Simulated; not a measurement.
TiSe$_{2}$ (CdI2 type)

```xyz
6
Lattice="3.4376 0.0000 0.0000 -1.7188 2.9771 0.0000 0.0000 0.0000 11.6148" Properties=species:S:1:pos:R:3 pbc="T T T"
Ti     0.0000     0.0000     0.0000
Ti     0.0000     0.0000     5.8074
Se     0.0000     1.9847     1.5385
Se     0.0000     1.9847     7.3459
Se     1.7188     0.9924     4.2689
Se     1.7188     0.9924    10.0764
```

The atoms are displaced by Q × the pattern below (from a DFPT mode at A = (0.0, 0.0, 0.5), largest move 1; Q in Å), at fixed cell. It is one choice among 2 degenerate patterns. (q is in reciprocal vectors of the primitive cell; the cell shown is doubled to hold the pattern.)

```tsv
atom	x	y	z
Ti1	0.000	0.946	0.000
Ti2	0.000	-0.946	0.000
Se3	0.000	1.000	0.000
Se4	0.000	-1.000	0.000
Se5	0.000	-1.000	0.000
Se6	0.000	1.000	0.000
```

Computed with LDA (plane waves to 420 eV, PAW, scalar-relativistic). k mesh 16×16×4 (Γ-centred), Fermi-Dirac smearing 0.05 eV. E stands for the smeared free energy. With partly filled bands, energies and forces of such displacements shift with the k mesh and the smearing. TiSe2 is run without spin polarisation. TiSe2 was relaxed with its symmetry unable to fall. ΔE is measured from the undisplaced structure.

The scan covers Q from -0.100 to 0.100 Å in 13 points.

Problem. Is this a single well or a double well?

Solution. A single well with its minimum at or next to zero displacement.

Problem. Which space group does the distorted structure have?

Solution. C2/m (No. 12), lowered from P-3m1.

Problem. What is the energy change at Q = 0.100 Å?

Solution. 9.8 meV/cell.

Problem. What harmonic wavenumber does the curvature at Q = 0 give?

Solution. 37 cm⁻¹.

(A displaced cell: forces are minus the slopes of the energy, force constants its curvatures, and phonons follow from these.)
